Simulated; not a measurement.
# Relaxing a structure of ZrN

The start is a generated cell, ZrN placed in the rocksalt structure type. Cell shape, volume and atoms are optimised at zero target pressure with PBEsol (plane waves to 420 eV, PAW, scalar-relativistic). First-step values are on the input's coarse k-mesh.

Input (later rounds restart from its end on a renewed k-mesh):
Input:
```yaml
crystal:
  lattice:
    - [0, 2.229058, 2.229058]
    - [2.229058, 0, 2.229058]
    - [2.229058, 2.229058, 0]
  atoms:
    - { symbol: N, position: [0, 0, 0] }
    - { symbol: Zr, position: [0.5, 0.5, 0.5] }
basis: { ecutwfc: 420, ecutrho_ratio: 4, xc_grid: 2, fft_grid_basis: typed }
kpoints: { mp_grid: { grid: [9, 9, 9] } }
hamiltonian:
  xc: pbesol
  dispersion: none
  pseudopotentials: { kind: paw }
scf: { occupations: { method: fermi_dirac, width: 0.05 } }
relax: { f_tol: 0.01, max_steps: 100, cell: { stress_tol: 0.02 } }
output: { forces: true, stress: true }
```

| Quantity | Value |
|---|---|
| Volume change | +6.5 %, from 11.08 to 11.79 Å³/atom |
| Shortest distances (start → end) | The closest pairs of elements (up to four, under 3.6 Å), start → end: N–Zr 2.23 → 2.28 Å; N–N 3.15 → 3.22 Å; Zr–Zr 3.15 → 3.22 Å |
| Band gap at the end | no gap (metallic) |
| Optimiser moves | 5 |

The end point of the relaxation:

```cif
data_N4Zr4
_chemical_formula_sum 'N4 Zr4'
_space_group_name_H-M_alt 'Fm-3m'
_space_group_IT_number 225
_space_group_name_Hall '-F 4 2 3'
_cell_length_a 4.55217
_cell_length_b 4.55217
_cell_length_c 4.55217
_cell_angle_alpha 90.000
_cell_angle_beta 90.000
_cell_angle_gamma 90.000
loop_
_atom_site_label
_atom_site_type_symbol
_atom_site_symmetry_multiplicity
_atom_site_Wyckoff_symbol
_atom_site_fract_x
_atom_site_fract_y
_atom_site_fract_z
_atom_site_occupancy
N1 N 4 a 0.00000 0.00000 0.00000 1
Zr1 Zr 4 b 0.50000 0.50000 0.50000 1
```
(The calculation used a cell of 2 atoms; values per cell refer to that cell.)

Final values are on a 18×18×18 k-mesh of the relaxed cell. No spin polarisation in the result. The relaxed primitive cell holds an odd number of electrons. A magnetic state may lie lower.

The run could not lose the symmetry of its start.

All atoms sit on sites fixed by symmetry, so only the cell could relax.
